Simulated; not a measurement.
CsHgF$_{3}$:
```xyz
5
Lattice="4.6675 0.0000 0.0000 0.0000 4.6675 0.0000 0.0000 0.0000 4.6675" Properties=species:S:1:pos:R:3 pbc="T T T"
Cs     0.0000     0.0000     0.0000
Hg     2.3337     2.3337     2.3337
F      0.0000     2.3337     2.3337
F      2.3337     0.0000     2.3337
F      2.3337     2.3337     0.0000
```

Relaxed with PBE (plane waves, PAW). Indices refer to the conventional cell of Pm-3m, a = b = c = 4.667 Å, α = β = γ = 90.00°.

Problem. Simulate the powder diffraction pattern (neutron, λ = 1.5401 Å; lines above 1 %) up to 2θ = 90°.

Solution. Simulated powder pattern, neutron, λ = 1.5401 Å (kinematic, ideal powder, no thermal factors, coherent scattering alone; the 30 strongest lines at most, above 1 %, up to 2θ = 90°):

```csv
2θ (°),d (Å),I/Imax (%),hkl
18.99,4.667,49,(100)
26.99,3.300,46,(110)
33.21,2.695,13,(111)
38.53,2.334,94,(200)
43.30,2.087,41,(210)
47.67,1.905,33,(211)
55.63,1.650,100,(220)
59.33,1.556,31,(221)+(300)
62.90,1.476,21,(310)
66.35,1.407,12,(311)
69.71,1.347,48,(222)
73.00,1.295,18,(320)
76.24,1.247,32,(321)
82.59,1.167,29,(400)
85.72,1.132,31,(410)+(322)
88.85,1.100,21,(411)+(330)
```

The workflow started from an entry of the Crystallography Open Database (COD). Its standing as an ambient phase is unchecked. The cell was relaxed with PBE under the symmetry of its start; its stability against distortions is not shown here. Scalar-relativistic: spin–orbit coupling is off unless named, which matters more the heavier the elements.

Potentials: the later of the program's two PAW sets.
